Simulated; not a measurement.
Mg$_{5}$Si$_{6}$, in the lowest of the structures calculated here: C2/m (No. 12), mS22; a = 14.9614 Å, b = 4.0553 Å, c = 6.9166 Å, α = 90.00°, β = 110.51°, γ = 90.00°; Mg 2d (0.000, 0.500, 0.500); Mg 4i (0.157, 0.000, 0.433); Mg 4i (0.078, 0.000, 0.875); Si 4i (0.058, 0.500, 0.170); Si 4i (0.308, 0.000, 0.241); Si 4i (0.210, 0.500, 0.132). Computed with PBEsol (plane waves to 420 eV, PAW, scalar-relativistic). Element references, the lowest calculated here: Si (Fd-3m), Mg (P6₃/mmc).

Total energies (eV/atom, σ → 0; comparable only within this code, potentials and settings):

```json
[
 {"phase": "Mg5Si6 (C2/m)", "E (eV/atom)": "-1208.120"},
 {"phase": "Si (Fd-3m)", "E (eV/atom)": "-621.492"},
 {"phase": "Mg (P6₃/mmc)", "E (eV/atom)": "-1912.052"}
]
```

Q: What is the formation energy of this C2/m form of Mg5Si6 from the elements?

A: E_f = -1208.120 − [5 × (-1912.052) + 6 × (-621.492)] / 11 = -0.01 eV/atom (-0.1 eV per formula unit).

Static energies, no anion corrections, no zero-point energy. Values are rounded to 0.01 eV/atom. The compounds carry no spin polarisation.
